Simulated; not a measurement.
## Data sheet: NbRu (DFT)

NbRu:
```xyz
2
Lattice="3.0580 0.0000 0.0000 0.0000 3.0580 0.0000 0.0000 0.0000 3.4179" Properties=species:S:1:pos:R:3 pbc="T T T"
Nb     0.0000     0.0000     0.0000
Ru     1.5290     1.5290     1.7089
```

Space group P4/mmm (No. 123), L1₀ or tetragonal B2; conventional cell a = b = 3.058 Å, c = 3.418 Å, α = β = γ = 90.00°.

Method: plane-wave PAW PBE. The cell and atoms are relaxed at this level. Other levels are named where they apply.

Cell and energy:

```yaml
volume_per_atom: 15.98 Å³
density: 10.08 g/cm³
Formation energy from the elements (no fitted shifts): -0.19 eV/atom
```

Electronic structure:

```yaml
electronic_character: metallic (no gap)
Density of states at the Fermi level: 1.3 states/eV per atom (mean over ±0.08 eV)
Gap with spin–orbit coupling: none (metallic)
```

Mechanics:

```yaml
Bulk modulus (Birch–Murnaghan fit): 234 GPa
Pressure derivative B′: 4.3
Elastic constants (relaxed ions, GPa): C11 = 316, C12 = 192, C13 = 196, C33 = 310, C44 = 50.7, C66 = 54.9
mechanical_stability: stable (all eigenvalues of C positive)
hill_bulk_and_shear_moduli: 234 and 54.9 GPa
Young's modulus: 153 GPa
Poisson's ratio: 0.39
debye_temperature_from_the_elastic_constants: 312 K
```

Phonons:

```yaml
highest_zone_centre_frequency: 148 cm⁻¹
zone_centre_stability: no imaginary mode at Γ
```

Charges:

```yaml
bader_charges: Nb +1.03, Ru -1.03 e
```

The first step of the workflow began from a Materials Project structure, measured or hypothetical; the Crystallography Open Database files this formula in space group No. 123, but the cells were not matched. Its standing as an ambient phase is unchecked. The PBE relaxation kept the symmetry of its start. No spin polarisation was allowed. As this level gives no gap, shear constants depend on the k-mesh and smearing (Fermi–Dirac, 0.1 eV here). As this level gives no gap, phonon frequencies hold no LO–TO term and depend on the k-mesh and smearing (Fermi–Dirac, 0.1 eV here). Axis ratios of metals converge slowly with the k-mesh, so a and c are less sure than the volume. The references are the lowest solids computed at this level, not always the standard phases. Scalar-relativistic: spin–orbit coupling is off unless named, which matters more the heavier the elements.

Potentials: the later of the program's two PAW sets.
